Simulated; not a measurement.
Simulated powder pattern, Cu Kα, λ = 1.54184 Å (kinematic, ideal powder, no thermal factors, no anomalous dispersion; the 30 strongest lines at most, above 1 %, up to 2θ = 90°):

| 2θ (°) | I/Imax (%) |
|---|---|
| 26.25 | 100 |
| 33.85 | 60 |
| 37.47 | 11 |
| 38.83 | 14 |
| 42.09 | 4.9 |
| 51.37 | 68 |
| 54.03 | 19 |
| 58.10 | 9.9 |
| 61.03 | 12 |
| 64.83 | 14 |
| 65.29 | 24 |
| 68.51 | 1.0 |
| 71.21 | 4.1 |
| 74.30 | 1.1 |
| 77.78 | 7.4 |
| 79.93 | 3.9 |
| 83.35 | 9.3 |
| 85.89 | 4.7 |
| 89.27 | 7.9 |
| 89.69 | 9.4 |

The pattern belongs to a structure relaxed with DFT-PBE with PAW potentials.

Pick the material that matches.
A. ZnF2, rutile
B. ZnO, P4_2/mmc (Zn on 2c, O on 2e)
C. LiF, rock salt
D. ReS2, rutile

A, ZnF2, rutile

Give the lattice parameters.

a = 4.801 Å, c = 3.175 Å.

Space group P4_2/mnm (rutile). Symmetry was held in the PBE relaxation.

Potentials: the later of the program's two PAW sets.
